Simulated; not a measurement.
ScSiCN:
```xyz
4
Lattice="3.2942 0.0000 0.0000 -1.6471 2.8529 0.0000 0.0000 0.0000 5.1635" Properties=species:S:1:pos:R:3 pbc="T T T"
Sc     0.0000     1.9019     2.7094
Si     1.6471     0.9510     5.1372
C      0.0000     1.9019     0.4221
N      1.6471     0.9510     3.3490
```

Cartesian axes are those of the cell as given.

Question: Give the proper piezoelectric stress tensor with relaxed ions from PBEsol (plane waves, PAW).

Answer: In C/m², rows x, y, z, Voigt columns; mesh uncertainty up to 0.00.
```
 0.00   0.00   0.00   0.00   0.77  -0.51
-0.51   0.51   0.00   0.77   0.00   0.00
 0.82   0.82  -1.29   0.00   0.00   0.00
```

The elastic tensor of the same run (GPa):

```
     1     2    3     4     5     6
-  ---  ----  ---  ----  ----  ----
1  301   110  118   2.7   0.0   0.0
2  110   301  118  -2.7   0.0   0.0
3  118   118  228   0.0   0.0   0.0
4  2.7  -2.7  0.0  31.3   0.0   0.0
5  0.0   0.0  0.0   0.0  31.3   2.7
6  0.0   0.0  0.0   0.0   2.7  95.4
```

Question: Convert to strain constants d = e·S.

Answer: In pC/N:
```
  0.0    0.0    0.0    0.0   25.0   -6.1
 -3.0    3.0    0.0   25.0    0.0    0.0
  5.1    5.1  -10.9    0.0    0.0    0.0
```

Space group P3m1. The start of the workflow was typed in or built on a structure type; neither database checked (COD, Materials Project) lists it. Its standing as an ambient phase is unchecked. The cell was relaxed with PBEsol under the symmetry of its start; its stability against distortions is not shown here. No spin polarisation was allowed. The volume moved by -18 % from the start of the relaxation. Signs of piezoelectric constants follow the polarity of the cell as given.

Potentials: the earlier of the program's two PAW sets. The files were generated under PBE; for other functionals the program regenerates the frozen cores, and for LDA and PBEsol the local potential too.
